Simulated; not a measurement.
# Ac3Ag (antiAuCu3 structure)

Method: PBEsol, scalar-relativistic; no spin polarisation; PAW, 600 eV, Γ-centred 6×6×6 mesh, 0.05 eV Gaussian smearing. The datasets are the program's generated set soft_2.

```xyz
4
Lattice="5.1957 0.0000 0.0000 0.0000 5.1957 0.0000 0.0000 0.0000 5.1957" Properties=species:S:1:pos:R:3 pbc="T T T"
Ac    0.0000    2.5979    2.5979
Ac    2.5979    2.5979    0.0000
Ac    2.5979    0.0000    2.5979
Ag    0.0000    0.0000    0.0000
```

This is a trial structure made by placing the elements on a prototype's sites, so it needn't be the stable form.

Cell and atoms are those of this level's equilibrium.

The cell has space group Pm-3m (read at 0.01 Å). In it the stress is 0.02, 0.02, 0.02, 0.00, 0.00, 0.00 GPa and the largest force component 0.000 eV/Å. Each change below starts from this cell, without further relaxation. Stress is in GPa, positive in compression, in the order xx, yy, zz, yz, xz, xy; energies are counted from the cell above and are free energies with the smearing's entropy, which match forces and stress in a metal.

One atom was moved along a Cartesian axis, and these forces appeared. Which atom, and about how far?
```
atom  Fx (eV/Å)     Fy     Fz
 Ac1      0.477  0.000  0.000
 Ac2     -0.214  0.000  0.000
 Ac3     -0.281  0.000  0.000
 Ag4      0.018  0.000  0.000
```

Atom 3 (Ac) is moved by 0.20 Å along x; the energy changes by 26.7 meV per cell.

What stress follows from an engineering strain of -1 % in xx, atoms carried along?

0.48, 0.35, 0.35, 0.00, 0.00, 0.00 GPa; the energy changes by 2.1 meV per cell.
The change of the stress over the strain gives a clamped-atom stiffness of about 46 GPa for this component, a secant value that lies under the elastic constant in tension and over it in compression, by several per cent for each per cent of strain.
In a harmonic crystal the energy would rise by V(½Cε² − σ₀ε), with σ₀ the stress of the unstrained cell, = 2.2 meV, which matches.

These numbers lack spin–orbit coupling.

Cost: 3 timed runs behind this (PBEsol single point; inputs of 4 atoms) took 13 to 29 s of wall time each, on 4 threads (processor not recorded). The program was a development build.
